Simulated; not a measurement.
TiS2:
```xyz
3
Lattice="3.4148 0.0000 0.0000 -1.7074 2.9573 0.0000 0.0000 0.0000 5.7889" Properties=species:S:1:pos:R:3 pbc="T T T"
Ti     0.0000     0.0000     0.0000
S      0.0000     1.9716     1.4017
S      1.7074     0.9858     4.3872
```

This is the r²SCAN+D4-relaxed structure. Tensor components refer to the Cartesian frame of this cell.

Q: All from the unnamed program at the r²SCAN+D4 level (PAW), unless another level is named. Predict the formation energy from the elements (no fitted shifts).

A: -1.52 eV/atom.

Q: And the hole effective mass, band 2 of 2 at the edge?

A: 0.11 along x, 3.3 along z (mₑ).

Q: And the HSE06 gap on the r²SCAN+D4 cell?

A: 0.65 eV.

Q: Predict the valence-band maximum.

A: at Γ.

Space group P-3m1 (CdI2 type). Symmetry was held in the r²SCAN+D4 relaxation; phonons on a q-mesh show no instability. The run is not spin-polarised. The references are the lowest solids computed at this level, not always the standard phases.

Potentials: the later of the program's two PAW sets.
